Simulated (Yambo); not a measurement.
GaAlN₂ (space group P3m1, No. 156) under isotropic strain of -0.5 % on all lattice vectors; a = 3.1309 Å, b = 3.1309 Å, c = 5.0727 Å, α = 90.00°, β = 90.00°, γ = 120.00°. With the G0W0 scissor the direct gap on the mesh is 4.23 eV. Axes are Cartesian, with cell vectors (Å) (3.13, 0.00, 0.00), (-1.57, 2.71, 0.00), (0.00, 0.00, 5.07).

Problem. Can the lowest exciton of this BSE run be trusted, and with what binding energy? (Yambo, PBE bands; 12×12×6 mesh, 5 valence and 2 conduction bands, static screening with 33 bands and a 4 Ry block, scissor 1.21 eV, Tamm-Dancoff.)

Solution. No. The lowest state covers only about 1 of the 864 k points, so the mesh doesn't resolve it: its energy and its distance from the direct gap are mesh artefacts. An extended exciton needs a far denser mesh. The scissor comes from a G0W0 run whose convergence isn't established. Spin-orbit splittings are left out.

Geometry strained from the cell relaxed with PBEsol, atoms relaxed again.

The structure is a Materials Project entry; no match was found in the copy of COD used, and its stability was not checked.

The potentials are those of PseudoDojo's stringent table.
